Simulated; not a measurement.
The relaxed structure here is a generated cell of PtSe2: the first start was made by a random draw of sites in a space group, and the end was not matched to a known phase here, so it may be hypothetical. Known forms of PtSe2 include space group No. 164.

One stationary structure of PtSe2. Calculation: PBEsol (plane waves to 420 eV, PAW, scalar-relativistic).

```
CELL_PARAMETERS angstrom
      4.12840     0.00000     0.00000
      0.00000     4.12840     0.00000
      0.00000     0.00000     3.46844
ATOMIC_POSITIONS crystal
  Pt 0.00000 0.00000 0.50000
  Se 0.00000 0.50000 0.00000
  Se 0.50000 0.00000 0.00000
```

Q: Find the space group and the Wyckoff positions (tolerance 0.01 Å).

A: Space group P4/mmm (No. 123); a = b = 4.1284 Å, c = 3.4684 Å, α = β = γ = 90.00°

```tsv
atom	site	symmetry	x	y	z
Pt	1b	4/mmm	0.0000	0.0000	0.5000
Se	2f	mmm.	0.0000	0.5000	0.0000
```

Q: Give the shortest distances between elements (the closest pairs, up to four, under 3.6 Å).

A: Pt–Se 2.70 Å; Se–Se 2.92 Å; Pt–Pt 3.47 Å.

The volume per atom is 19.71 Å³, the band gap is no gap (metallic) and the density of states at the Fermi level is about 0.49 states/eV/atom (0.05 eV Fermi–Dirac broadening, 11×11×13 k-mesh).

No spin polarisation in the result.

The run could not lower the symmetry of its start; a shaken copy of this end point relaxes with PBEsol to P2/c (No. 13), 0.10 eV/atom lower.
